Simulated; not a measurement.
Input:

SnSb$_{2}$Te$_{4}$:
Space group R-3m, hexagonal axes (No. 166); a = 4.385 Å, b = 4.385 Å, c = 42.819 Å, α = 90.00°, β = 90.00°, γ = 120.00°

```json
[
 {"atom": "Sn", "site": "3a", "symmetry": "-3m", "x": "0.0000", "y": "0.0000", "z": "0.0000"},
 {"atom": "Sb", "site": "6c", "symmetry": "3m", "x": "0.0000", "y": "0.0000", "z": "0.4243"},
 {"atom": "Te", "site": "6c", "symmetry": "3m", "x": "0.0000", "y": "0.0000", "z": "0.1298"},
 {"atom": "Te", "site": "6c", "symmetry": "3m", "x": "0.0000", "y": "0.0000", "z": "0.2887"}
]
```
(The calculation used a cell of 7 atoms; values per cell refer to that cell.)

This is the PBE-relaxed structure.

Problem. All from PBE (plane waves, PAW), unless another level is named. Predict the band gap.

Solution. 0.34 eV (direct).

Problem. Give the formation energy from the elements (no fitted shifts).

Solution. -0.17 eV/atom.

Problem. Predict the valence-band maximum.

Solution. at T.

The first step of the workflow began from a Materials Project structure, measured or hypothetical; the Crystallography Open Database files this formula in space group No. 166, but the cells were not matched. Its standing as an ambient phase is unchecked. Symmetry was held in the PBE relaxation; its stability against distortions is not shown here. A crystal of weakly bound layers computed without a dispersion correction: the cell and the soft elastic constants depend strongly on that. The references are the lowest solids computed at this level, not always the standard phases. Scalar-relativistic: spin–orbit coupling is off unless named, which matters more the heavier the elements.

Potentials: the later of the program's two PAW sets.
